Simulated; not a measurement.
Computed with DFT PBE, scalar-relativistic, plane waves, PAW. Settings: cutoff 420 eV, Γ-centred meshes spaced at most about 0.3 Å⁻¹, and about 0.25 Å⁻¹ or finer for metals (2π included), Gaussian smearing. Spin is collinear.

Temperature and zero-point effects are left out.

Compare these two cells of FeBr3, each relaxed at this level.

A. (parallel moments up to 3.2 μB)

```
Fe Br
1.0
    -1.98602    1.98602    7.12215
     1.98602   -1.98602    7.12215
     1.98602    1.98602   -7.12215
Fe Br
1 3
Direct
  0.00000 0.00000 0.00000
  0.50000 0.50000 0.00000
  0.25000 0.75000 0.50000
  0.75000 0.25000 0.50000
```

B. (parallel moments up to 3.7 μB)

```
Fe Br
1.0
     0.00000    3.60827    3.60827
     3.60827    0.00000    3.60827
     3.60827    3.60827    0.00000
Fe Br
1 3
Direct
  0.00000 0.00000 0.00000
  0.25000 0.25000 0.25000
  0.75000 0.75000 0.75000
  0.50000 0.50000 0.50000
```

Question: Which would you expect to be lower, and how large is the difference?

Answer: A is lower, by 94 meV/atom. A has space group I4/mmm (No. 139), 28.1 Å³/atom and no gap on its mesh; B has the BiF3 (D0_3) type, space group Fm-3m (No. 225), 23.5 Å³/atom and no gap. Counting Br atoms around Fe (those within 1.25 times the shortest such distance or 1.15 times the sum of covalent radii; a plus sign parts nearer from farther groups; the shortest distance is added where it is long for a bond), A has Fe 4 and B has Fe 8+6 from 3.1 Å. Even the lower one lies +0.45 eV/atom against the reference forms of the elements (uncorrected), so neither is stable at this level. Both come from invented guesses.

No dispersion correction is applied, so the spacing and binding between layers, chains or molecules are poorly described (I4/mmm), and this can change margins and order among such cells. In such compounds of Fe a zero gap at this level may well be an artefact, since no Hubbard U is applied. The magnetic state reached may not be the lowest. Cells relaxed within their symmetry can be saddle points. Some types were kept out of the candidates beforehand, so the set may lack a known form.
